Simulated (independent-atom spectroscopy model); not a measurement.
**X-ray reflectivity of Pt / HfO₂ / CaF₂ / PbS / Si**

Simulated: specular X-ray reflectivity by Parratt recursion with Névot-Croce roughness and Henke factors; no beam divergence or background; θ is the grazing angle of incidence, not 2θ. Photon energy 8047.8 eV; layers from the top.

```tsv
layer	density (g/cm³)	thickness (nm)	roughness of its top (nm)
Pt	20.07	48.7	0.23
HfO₂	8.36	3.84	0.84
CaF₂	3.02	38.2	0.19
PbS	6.89	7.73	0.96
Si	2.33	substrate	0.69
```

(θ (°), log₁₀ R): (0.060, -0.01), (0.070, -0.01), (0.080, -0.01), (0.090, -0.01), (0.100, -0.02), (0.110, -0.02), (0.120, -0.02), (0.130, -0.02), (0.140, -0.02), (0.150, -0.02), (0.160, -0.03), (0.170, -0.03), (0.180, -0.03), (0.190, -0.03), (0.200, -0.03), (0.210, -0.03), (0.220, -0.04), (0.230, -0.04), (0.240, -0.04), (0.250, -0.04), (0.260, -0.04), (0.270, -0.05), (0.280, -0.05), (0.290, -0.05), (0.300, -0.05), (0.310, -0.06), (0.320, -0.06), (0.330, -0.06), (0.340, -0.06), (0.350, -0.07), (0.360, -0.07), (0.370, -0.07), (0.380, -0.08), (0.390, -0.08), (0.400, -0.09), (0.410, -0.09), (0.420, -0.09), (0.430, -0.10), (0.440, -0.10), (0.450, -0.11)

Away from its ends the grid shows no minima deeper than 0.02 in log₁₀ R, and log₁₀ R is -0.1 at 0.45°.
